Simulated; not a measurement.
Fields on a plane of NaNbO3 (cubic perovskite)

```yaml
crystal:
  lattice:
    - [3.91455, 0.00000, 0.00000]
    - [0.00000, 3.91455, 0.00000]
    - [0.00000, 0.00000, 3.91455]
  atoms:
    - { symbol: Na, position: [0.00000, 0.00000, 0.00000] }
    - { symbol: Nb, position: [0.50000, 0.50000, 0.50000] }
    - { symbol: O, position: [0.50000, 0.50000, 0.00000] }
    - { symbol: O, position: [0.00000, 0.50000, 0.50000] }
    - { symbol: O, position: [0.50000, 0.00000, 0.50000] }
```

The slice is a {210} plane (indices of the conventional cell) through the point (0.000, 0.500, 0.500) (fractional), spanned by u = [100] and v = [021] in vectors of this cell: u (3.91 Å) and v (8.75 Å, at 90° to u). It covers one period; positions are fractions (u, v).

Atoms on it: Nb at (0.50, 0.00); O at (0.50, 0.50); O at (0.00, 0.00). Other atoms lie within 1 Å of the plane.

Computed with LDA (plane waves to 420 eV, PAW, scalar-relativistic). k mesh 9×9×9. These are valence fields of a PAW run, semicore shells included where kept as valence: close to a nucleus they are smooth pseudo fields. NaNbO3 is run without spin polarisation. NaNbO3 was relaxed with its symmetry unable to fall. This is a high-temperature form of NaNbO3.

```
|@@%%****%%@@@@%%****%%|
|**++====**####**====++|
|----::--==++++==--::--|
|......::==++++==::....|
|    ..::==++++==::..  |
|::....::--====--::....|
|--::....::::::::....::|
|--::......::::......::|
|........--------......|
|    ..--++****++--..  |
|    ::==##%%%%##==::  |
|    ::++%%@@@@%%++::  |
|    ::==##%%%%##==::  |
|    ..--++****++--..  |
|........--------......|
|--::......::::......::|
|--::....::::::::....::|
|::....::--====--::....|
|    ..::==++++==::..  |
|......::==++++==::....|
|----::--==++++==--::--|
|**++====**####**====++|
|@@%%****%%@@@@%%****%%|
|@@@@##**%%@@@@%%**##@@|
```
Scale: ten equal steps from -1.61 (start of ' ') to 0.89 (end of '@'), in the order ' .:-=+*#%@'. Values: log₁₀ of the valence density in e/Å³. The map has 11 points along u (two characters each, u = 0 at the left) and 24 along v (v = 0 in the bottom row). The scale is logarithmic, as a density can span decades between atoms and voids.

```tsv
v \ u	0.00	0.18	0.36	0.55	0.73	0.91
0.92	0.80	0.44	0.36	0.65	0.10	0.77
0.83	0.06	0.06	0.44	0.57	0.19	0.05
0.75	0.08	0.01	0.50	0.61	0.16	0.03
0.67	0.11	0.01	0.06	0.06	0.03	0.05
0.58	0.01	0.07	0.72	0.80	0.43	0.01
0.50	0.01	0.26	0.81	x	0.71	0.03
0.42	0.01	0.07	0.72	0.80	0.43	0.01
0.33	0.11	0.01	0.06	0.06	0.03	0.05
0.25	0.08	0.01	0.50	0.61	0.16	0.03
0.17	0.06	0.06	0.44	0.57	0.19	0.05
0.08	0.80	0.44	0.36	0.65	0.10	0.77
0.00	x	0.71	0.78	x	0.32	x
```

Values: electron localisation function (ELF). Points within 0.4 Å of a nucleus are blanked (x), as the pseudised field means little there.
